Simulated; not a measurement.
InI:
```
CELL_PARAMETERS angstrom
      2.44014    -6.44247     0.00000
      2.44014     6.44247     0.00000
      0.00000     0.00000     4.81511
ATOMIC_POSITIONS crystal
  In 0.39653 0.60347 0.75000
  In 0.60347 0.39653 0.25000
  I  0.14677 0.85323 0.75000
  I  0.85323 0.14677 0.25000
```

Relaxed with r²SCAN. Special points in fractions of this cell's reciprocal vectors: Γ (0.000, 0.000, 0.000); Y (-0.500, 0.500, 0.000); C0 (-0.286, 0.714, 0.000); Σ0 (0.286, 0.286, 0.000); Z (0.000, 0.000, 0.500); A0 (0.286, 0.286, 0.500); E0 (-0.286, 0.714, 0.500); T (-0.500, 0.500, 0.500); S (0.000, 0.500, 0.000); R (0.000, 0.500, 0.500).

List the band energies nearest the valence-band maximum at these points for the unnamed program at the r²SCAN level (PAW).

In eV from the valence-band maximum; about four levels below and three above (degenerate sets whole), none deeper than 8.9 eV; points with the same levels are listed once.

```csv
k,below,above
Γ,-2.57 -2.16 -1.68 -0.69,4.04 4.11 4.12
Y,-2.08 -1.78 -1.11 -0.81,1.93 3.52 4.45
C0,-1.90 -1.69 -0.86 0.00,2.24 2.48 2.56
Z,-1.96 -1.96 -0.56 -0.56,2.19 2.19 2.92 2.92
A0,-2.32 -2.32 -1.46 -1.46,2.80 2.80 4.85 4.85
T,-1.65 -1.65 -0.59 -0.59,2.11 2.11 3.37 3.37
S,-2.02 -1.79 -0.66 -0.13,2.30 2.52 2.56
R,-2.95 -2.95 -1.42 -1.42,2.98 2.98 4.68 4.68
```

Space group Cmcm. The workflow started from a Materials Project entry (that database holds measured and hypothetical structures alike); the Crystallography Open Database files this formula in space group No. 63, but the cells were not matched. Whether it is the stable phase at ambient conditions was not checked. Symmetry was held in the r²SCAN relaxation; its stability against distortions is not shown here. A crystal of weakly bound layers computed without a dispersion correction: the cell and the soft elastic constants depend strongly on that. Spin–orbit coupling is left out wherever it is not named.

Potentials: the later of the program's two PAW sets.
